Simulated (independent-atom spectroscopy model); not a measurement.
# DyB₄Rh: X-ray fluorescence

Material: DyB₄Rh, density 8.399 g/cm³ (from a DFT-relaxed cell). Simulated primary fluorescence of a thick homogeneous sample (Sherman equation, xraylib cascade cross sections); no secondary enhancement or detector response. Only a fixed set of main lines is modelled (Kα, Kβ; from Sc Lℓ, Lη, Lα, Lβ1-4,6,15, Lγ1-3; from Gd Mα and Mβ, which are rough), and Siegbahn partners within 80 eV are merged at their weighted mean. Lines under 1 keV or 0.3 % are left out.

Conditions: 15 keV photons, incidence 45°, take-off 45° from the surface.

```
energy (keV)  assignment  relative intensity  depth (μm)
       1.291    Dy Mα1,2                0.82        0.40
       2.696    Rh Lα1,2                 1.8        0.69
       2.834      Rh Lβ1                0.71        0.77
       2.906    Rh Lβ3,4                0.37        0.82
       5.743       Dy Lℓ                 3.3         2.3
       6.491    Dy Lα1,2               100.0         2.9
       6.534       Dy Lη                 1.7         3.0
       7.204      Dy Lβ4                13.7         3.6
       7.248      Dy Lβ1                75.1         3.6
       7.370      Dy Lβ3                19.9         3.8
       7.374      Dy Lβ6                 1.3         3.8
       7.636   Dy Lβ2,15                23.0         4.0
       8.426      Dy Lγ1                11.2         3.1
       8.737    Dy Lγ2,3                 6.2         2.8
```

The depth is the 1/e sampling depth of each line in this geometry.

No peak is listed for B: its lines are not excited, lie outside the range or fall under the cut.
